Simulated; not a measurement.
CoNiN$_{2}$ in space group R-3m (No. 166; Co on 3b, Ni on 3a, N on 6c) under volume change, the unnamed program at the PBEsol level (PAW), shape and atoms relaxed at each volume.

```
V (Å³/atom)  E − E(relaxed) (meV/atom)  P (GPa)
-----------  -------------------------  -------
8.129                             60.4    26.06
8.397                             25.4    16.03
8.665                              6.0     7.39
8.933                              0.0     0.00
9.201                              5.5    -6.37
9.469                             20.7   -11.78
9.737                             44.4   -16.43
```

Task: What does a third-order Birch–Murnaghan fit give for V₀, B₀ and B′?

Result: V₀ = 8.93 Å³/atom, B₀ = 228 GPa, B′ = 4.1.

The start of the workflow was typed in or built on a structure type; neither database checked (COD, Materials Project) lists it. Its standing as an ambient phase is unchecked. The cell was relaxed with PBEsol under the symmetry of its start; its stability against distortions is not shown here. The workflow began spin-polarised and lost its moments. Its formation energy is positive at this level, so the cell may be metastable or incomplete.

Potentials: the earlier of the program's two PAW sets. The files were generated under PBE; for other functionals the program regenerates the frozen cores, and for LDA and PBEsol the local potential too.
